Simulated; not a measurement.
**MnPt3: do energies and stresses tell the same story?**

These are results of an electronic-structure code, DFT PBE, scalar-relativistic, plane waves, PAW, not measurements.

Cutoff 420 eV; k points 12×12×12 on the computed 4-atom cell (Γ-centred); Gaussian smearing, width 0.10 eV; collinear spin from starting moments 4.17 0.16 0.16 0.16 μB.

Relaxed cell: Pm-3m, a = 3.927 Å, b = 3.927 Å, c = 3.927 Å, α = 90.00°, β = 90.00°, γ = 90.00°, 4 atoms in the primitive cell. Whether it is the stable form of this composition wasn't checked.

Energies at zero smearing and pressures from the stress tensor, at volumes with shape and atoms relaxed:
```
V (Å³/atom) E − E(first) (meV/atom) P (GPa)
     13.319                     0.00    38.97
     13.773                   -92.14    26.40
     14.227                  -151.65    15.92
     14.681                  -183.99     7.21
     15.136                  -193.76    -0.01
     15.590                  -184.87    -5.94
     16.044                  -160.75   -10.76
     16.649                  -109.86   -15.82
```

Task: Check P = −dE/dV between neighbouring volumes, and get the bulk modulus from the pressures alone.

Result: With 1 eV/Å³ = 160.2 GPa:
```
middle V (Å³/atom)  −ΔE/ΔV (GPa) mean P (GPa)
            13.546        32.513        32.684
            14.000        20.996        21.158
            14.454        11.413        11.563
            14.909         3.447         3.599
            15.363        -3.136        -2.972
            15.817        -8.511        -8.348
            16.346       -13.467       -13.289
```

The two differ by 0.18 GPa at most. The mean of two end pressures misses the average over a step by about ΔV² P″/12, up to 0.18 GPa here; with that taken off 0.08 GPa remains. The stress is the derivative of the free energy, not of the energy at zero smearing, and with free energies 0.01 GPa remains. Around V = 15.136 Å³/atom, the two neighbours give B = −V ΔP/ΔV = 15.136 × 13.14 / 0.908 = 219.0 GPa, against B0 = 217.2 GPa from the Birch–Murnaghan fit of the energies.

Spin-orbit coupling is left out, which matters for the bands of heavy elements. Only parallel moments were tried here.

Only this magnetic start was tried.

Timing: 9 of the runs behind this (inputs of 4 atoms) took 9.8 s to 3 min of wall time each (median 12 s), on one thread of AMD EPYC 9R45 (Zen 5) or Arm Neoverse V1. Among them: PBE single point (7 runs), 9.8 to 17 s each; PBE cell relaxation, 3 min. Launch command: `dft run input.yaml --threads 1 --pin off --max-ram 2560MiB --backend cpu --events-out ev --progress --plain --runs-dir out`. The times give a sense of scale, and aren't a controlled comparison. The hosts were shared, and the program was a development build.
